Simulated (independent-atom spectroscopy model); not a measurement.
## Electron backscattering and penetration of Li₄FeP₂O₈

Material: Li₄FeP₂O₈, density 2.872 g/cm³ (from a DFT-relaxed cell). Monte Carlo simulation with 6000 electron tracks, free-atom Dirac elastic cross sections and the Joy-Luo stopping power; no straggling, secondaries or channelling.

Beam tilt 30° from the normal.

| beam (keV) | backscatter coefficient | mean exit energy / beam energy | depth holding 99 % of tracks (nm) | median deposition depth (nm) | radius holding 90 % of exits (nm) |
| --- | --- | --- | --- | --- | --- |
| 3 | 0.19 | 0.63 | 120 | 42 | 73 |
| 5 | 0.18 | 0.63 | 270 | 97 | 180 |
| 10 | 0.18 | 0.63 | 890 | 320 | 590 |

Run: 0.49 s of CPU time on 1 thread of Intel(R) Xeon(R) Processor @ 2.60GHz (shared host), peak memory 0.87 GiB.
